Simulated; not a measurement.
Input file for the program:

Input:
```yaml
crystal:
  lattice:
    - [0.0, 2.8060282113, 2.8060282113]
    - [2.8060282113, 0.0, 2.8060282113]
    - [2.8060282113, 2.8060282113, 0.0]
  atoms:
    - { symbol: Ag, position: [0.0, 0.0, 0.0] }
    - { symbol: Cl, position: [0.5, 0.5, 0.5] }
kpoints:
  mp_grid: { grid: [9, 9, 9] }
basis: { xc_grid: 2 }
hamiltonian:
  xc: pbe
  pseudopotentials: { kind: paw }
scf:
  occupations: { method: gaussian, width: 0.01 }
relax:
  f_tol: 0.01
  max_steps: 60
  cell: { stress_tol: 0.008 }
output: { eigenvalues: true }
```

Output (shortened):

```
Pseudopotential: Ag, paw, valence charge 19
Pseudopotential: Cl, paw, valence charge 7
Functional definition: PBE
Crystal: 2 atoms, lattice volume = 44.188 Å³
Basis set: ecut = 420 eV, 869 PW (Γ), exchange–correlation on 54×54×54 points (8 copies of the dense FFT grid, shifted against one another)
Bands: 17, of which v1, the nominal top of the filled ones, is band 13 counted from 1 (12 counted from 0)
Symmetry: 48 space group operations
Space group: Fm-3m (ITA 225), of the structure as read, at distance tolerance 3.5e-5 Å
k-points: 35 of 729
SCF iter   1: F=—  HF=-8670.897800 eV  |F-HF|=—  |Δ(HF+E_count)|=         —  Δρ=4.13e-4  dr2=3.68e-5  ethr=1.77e-3  ⟨swp⟩=5.1  Hψ=2875  notcnv=0
preconditioner: auto → none
SCF iter   2: F=—  HF=-8670.898567 eV  |F-HF|=—  |Δ(HF+E_count)|=   7.67e-4  Δρ=1.92e-4  dr2=9.38e-6  ethr=1.41e-7  ⟨swp⟩=3.0  Hψ=1727  notcnv=0
SCF iter   3: F=—  HF=-8670.898582 eV  |F-HF|=—  |Δ(HF+E_count)|=   1.53e-5  Δρ=8.81e-5  dr2=1.30e-6  ethr=3.61e-8  ⟨swp⟩=2.0  Hψ=905  notcnv=0
iter 4 did not close the SCF: its close was put off for the readings that it lacked (scf_convergence_deferred on its scf_iter line)
SCF iter   4: F=-8670.898588 eV  HF=-8670.898587 eV  |F-HF|=2.32e-7  |Δ(HF+E_count)|=   5.49e-6  Δρ=1.54e-5  dr2=4.51e-8  ethr=4.99e-9  ⟨swp⟩=2.0  Hψ=910  notcnv=0
iter 5 did not close the SCF: its close was put off for the readings that it lacked (scf_convergence_deferred on its scf_iter line)
SCF iter   5: F=-8670.898588 eV  HF=-8670.898588 eV  |F-HF|=8.72e-9  |Δ(HF+E_count)|=   2.61e-7  Δρ=6.86e-6  dr2=1.69e-8  ethr=1.73e-10  ⟨swp⟩=2.1  Hψ=923  notcnv=0
SCF iter   6: F=-8670.898588 eV  HF=-8670.898588 eV  |F-HF|=9.84e-10  |Δ(HF+E_count)|=  3.91e-10  Δρ=1.42e-6  dr2=3.82e-10  ethr=6.49e-11  ⟨swp⟩=2.0  Hψ=1888  notcnv=0
SCF 1 converged in 6 iterations: F = -8670.898588 eV  dr2 = 3.82e-10
relax step   1: F+E_penalty+E_count = -8670.89858759 eV  Δ(F+E_penalty+E_count) = +0.000e0 eV  max|allowed force component| = 0.0 eV/Å  Δτ_max = 0.0000 Å  P = -0.011 GPa  Ω = 44.188 Å³  (6 SCF iters, dr2 threshold 1.00e-7 eV, accepted)
Crystal: 2 atoms, lattice volume = 44.175 Å³
iter 1 solved again at ethr=5.54e-10 eV; its pass at ethr=3.10e-3 eV (dr2=1.44e-7 eV) is discarded
SCF iter   1: F=—  HF=-8670.898591 eV  |F-HF|=—  |Δ(HF+E_count)|=         —  Δρ=8.86e-6  dr2=7.14e-8  ethr=5.54e-10  ⟨swp⟩=2.0  Hψ=3414  notcnv=0
preconditioner: auto → none
SCF iter   2: F=—  HF=-8670.898591 eV  |F-HF|=—  |Δ(HF+E_count)|=   3.94e-7  Δρ=7.47e-6  dr2=1.73e-8  ethr=2.75e-10  ⟨swp⟩=2.1  Hψ=859  notcnv=0
SCF iter   3: F=—  HF=-8670.898591 eV  |F-HF|=—  |Δ(HF+E_count)|=   3.92e-9  Δρ=1.96e-6  dr2=1.46e-9  ethr=6.65e-11  ⟨swp⟩=2.5  Hψ=944  notcnv=0
SCF iter   4: F=-8670.898591 eV  HF=-8670.898591 eV  |F-HF|=3.64e-12  |Δ(HF+E_count)|=  2.98e-10  Δρ=6.72e-7  dr2=1.30e-10  ethr=1.25e-12  ⟨swp⟩=4.0  Hψ=1946  notcnv=0
SCF 2 converged in 4 iterations: F = -8670.898591 eV  dr2 = 1.30e-10
relax step   2: F+E_penalty+E_count = -8670.89859094 eV  Δ(F+E_penalty+E_count) = -3.348e-6 eV  max|allowed force component| = 0.0 eV/Å  Δτ_max = 0.0000 Å  P = +0.001 GPa  Ω = 44.175 Å³  energy of the carried Pulay correction = +2.918e-6 eV  (4 SCF iters, dr2 …
Crystal: 2 atoms, lattice volume = 44.175 Å³
iter 1 solved again at ethr=3.72e-8 eV; its pass at ethr=3.10e-3 eV (dr2=9.67e-6 eV) is discarded
SCF iter   1: F=—  HF=-8670.898579 eV  |F-HF|=—  |Δ(HF+E_count)|=         —  Δρ=8.24e-7  dr2=9.48e-11  ethr=3.72e-8  ⟨swp⟩=3.0  Hψ=4556  notcnv=0
preconditioner: auto → none
SCF iter   2: F=—  HF=-8670.898587 eV  |F-HF|=—  |Δ(HF+E_count)|=   8.24e-6  Δρ=3.93e-7  dr2=2.47e-11  ethr=3.65e-13 (applied; sched 1.00e-12)  ⟨swp⟩=3.7  Hψ=1549  notcnv=0
SCF iter   3: F=—  HF=-8670.898587 eV  |F-HF|=—  |Δ(HF+E_count)|=  4.55e-11  Δρ=1.01e-7  dr2=3.15e-12  ethr=9.51e-14 (applied; sched 1.00e-12)  ⟨swp⟩=2.0  Hψ=892  notcnv=0
SCF iter   4: F=—  HF=-8670.898587 eV  |F-HF|=—  |Δ(HF+E_count)|=    0.00e0  Δρ=6.20e-8  dr2=1.29e-12  ethr=1.21e-14 (applied; sched 1.00e-12)  ⟨swp⟩=2.0  Hψ=1012  notcnv=0
SCF iter   5: F=-8670.898587 eV  HF=-8670.898587 eV  |F-HF|=1.82e-12  |Δ(HF+E_count)|=  1.82e-12  Δρ=2.00e-8  dr2=5.80e-14  ethr=1.00e-12  ⟨swp⟩=2.9  Hψ=2277  notcnv=0
SCF 3 converged in 5 iterations: F = -8670.898587 eV  dr2 = 5.80e-14
relax step   3: F+E_penalty+E_count = -8670.89858747 eV  Δ(F+E_penalty+E_count) = +3.472e-6 eV  max|allowed force component| = 0.0 eV/Å  Δτ_max = 0.0000 Å  P = +0.001 GPa  Ω = 44.175 Å³  stress off target by 9.56e-4 GPa  SCF on the basis re-selected at this …
basis re-selected at this cell: Δ(F+E_penalty+E_count) = +3.472e-6 eV, ΔP = +0.000 GPa vs the last step
the relaxation is at rest under the 48 symmetry operations that the run kept from its start: a minimum is not shown …
SCF converged after 5 iterations
Stability not checked: this state was not tested for a lower state beside it, because too few of the mixer's solves of this state at the end of the SCF gave a …
Free energy (F): -8670.898587 eV
Harris-Foulkes:  -8670.898587 eV  (|F-HF|=1.82e-12)
Internal energy: -8670.898587 eV  (E = F + TS)
E sigma→0 (E₀):  -8670.898587 eV
Fermi energy:    7.959905 eV
--- Per-component energies (eV) ---
  E_band       = -370.147064
  E_kinetic    = 688.785214
  E_local      = -3263.983074  (includes V_loc(G=0)·N_el)
  E_nonlocal   = 112.667090
  E_hartree    = 1430.054444
  E_xc         = -289.758619
  E_vxc        = -353.852958  (∫ρ·V_xc dr)
  E_paw        = -4564.885062  (= ΣΔE_a)
  E_vpaw       = -413.872641  (= ΣTr[D̂ρ^β])
  E_aug_tail   = 0.000405  (compensation charges beyond the density's cutoff)
  E_ewald      = -2783.778986
  E_smearing   =  0.000000  (= −TS)
  E_closure    = 0.000000  (closes the sum)
  Σ components = -8670.898587   (vs F -8670.898587, Δ=0.00e0)
  [band-id]    e_kinetic+e_local+e_nonlocal+2·e_hartree+e_vxc+e_vpaw+e_augmentation_tail = -370.147076   (vs E_band -370.147064, Δ=-1.20e-5)
--- Forces (eV/Å), atoms counted from 1 ---
  atom   1  Ag     0.00000000     0.00000000     0.00000000
  atom   2  Cl     0.00000000     0.00000000     0.00000000
  max |Σ_I F_I| component: 0.0 eV/Å
--- Stress (GPa, compression-positive) ---
        0.000956       0.000000       0.000000
        0.000000       0.000956       0.000000
        0.000000       0.000000       0.000956
  P = ⅓ Tr σ = 0.0010 GPa (0.010 kbar)
--- Band table (eV; the first three rows and the last of 35) ---
  k-point 0: bands = ["-82.0733", "-45.6094", "-45.6094", "-45.6094", "-7.3963", "5.2137", "5.2137", "5.2137", "5.2526", "5.2526", "5.3448", "5.3448", "5.3448", "8.4424", "18.2392", "18.2392", "18.2392"]
  k-point 1: bands = ["-82.0733", "-45.6097", "-45.6094", "-45.6094", "-7.3528", "4.6585", "4.6748", "4.6748", "5.2542", "5.2542", "5.4712", "5.9711", "5.9711", "9.0064", "17.1466", "18.0141", "18.0141"]
  k-point 2: bands = ["-82.0732", "-45.6103", "-45.6095", "-45.6095", "-7.2391", "3.7837", "4.1639", "4.1639", "5.3499", "5.3499", "5.5895", "6.6220", "6.6220", "10.1340", "15.6450", "16.9472", "16.9472"]
  k-point 34: bands = ["-82.0732", "-45.6111", "-45.6108", "-45.6103", "-6.9560", "3.4538", "3.7209", "3.8598", "5.5548", "5.5611", "5.7126", "5.8078", "6.5061", "11.6606", "14.8749", "15.3246", "16.0690"]
--- Relaxed structure (2 steps of the walk, 2 accepted, 1 SCFs on fresh bases) ---
  F+E_penalty+E_count = -8670.89858747 eV   max|allowed force component| = 0.0 eV/Å   (the final SCF, on the basis selected at the relaxed cell)
  cell:  # Å, volume = 44.1751 Å³
    - [0.0, 2.8057515966916293, 2.8057515966916293]
    - [2.8057515966916293, 0.0, 2.8057515966916293]
    - [2.8057515966916293, 2.8057515966916293, 0.0]
  atoms:
    - { symbol: Ag, position: [0.0, 0.0, 0.0] }
    - { symbol: Cl, position: [0.5, 0.5, 0.5] }
```

Cost: around 6 core-seconds (rough) on shared cores.

Symmetry was held in the PBE relaxation. No spin polarisation was allowed. Spin–orbit coupling is left out wherever it is not named.

Potentials: the later of the program's two PAW sets.

The program is a plane-wave DFT code.
